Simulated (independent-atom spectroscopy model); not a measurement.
# X-ray reflectivity of W / Al / HfN / SrTiO₃

Model calculation of the specular X-ray reflectivity by Parratt recursion with Névot-Croce roughness and Henke factors; no beam divergence or background; θ is the grazing angle of incidence, not 2θ. Photon energy 17479.3 eV; layers from the top.

| layer | density (g/cm³) | thickness (nm) | roughness of its top (nm) |
| --- | --- | --- | --- |
| W | 18.72 | 2.26 | 0.75 |
| Al | 2.32 | 2.53 | 0.63 |
| HfN | 12.96 | 3.74 | 0.58 |
| SrTiO₃ | 5.12 | substrate | 0.64 |

```
θ (°)  log₁₀ R
  0.1    -0.05
 0.15    -0.12
  0.2    -0.48
 0.25    -1.89
  0.3    -1.27
 0.35    -1.09
  0.4    -1.24
 0.45    -1.58
  0.5    -2.04
 0.55    -2.45
  0.6    -2.73
 0.65    -3.09
  0.7    -3.74
 0.75    -5.44
  0.8    -4.70
 0.85    -4.45
  0.9    -4.63
 0.95    -4.97
    1    -5.26
 1.05    -5.44
  1.1    -5.64
 1.15    -5.75
  1.2    -5.77
 1.25    -5.85
  1.3    -6.04
 1.35    -6.38
  1.4    -6.87
 1.45    -7.56
  1.5    -8.58
```

The reflectivity stays below one half from 0.2° on. Away from its ends the grid shows 2 minima deeper than 0.02 in log₁₀ R, and log₁₀ R is -8.6 at 1.5°.
